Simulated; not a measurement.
CaSe:
```yaml
crystal:
  lattice:
    - [0.00000, 2.89541, 2.89541]
    - [2.89541, 0.00000, 2.89541]
    - [2.89541, 2.89541, 0.00000]
  atoms:
    - { symbol: Ca, position: [0.00000, 0.00000, 0.00000] }
    - { symbol: Se, position: [0.50000, 0.50000, 0.50000] }
```

Tensor components refer to the Cartesian frame of this cell.

Give the high-frequency dielectric tensor and the Born effective charge tensors of the independent atoms from DFPT, plane-wave PAW LDA.


ε∞:
```
6.02  0.00  0.00
0.00  6.02  0.00
0.00  0.00  6.02
```
Z* of atom 1 (Ca), rows: field, columns: displacement, in e:
```
2.35  0.00  0.00
0.00  2.35  0.00
0.00  0.00  2.35
```
Z* of atom 2 (Se), rows: field, columns: displacement, in e:
```
-2.35   0.00   0.00
 0.00  -2.35   0.00
 0.00   0.00  -2.35
```


Space group Fm-3m (rock salt). The LDA relaxation kept the symmetry of its start; phonons on a q-mesh show no instability. Spin–orbit coupling is left out wherever it is not named.

Potentials: the later of the program's two PAW sets.
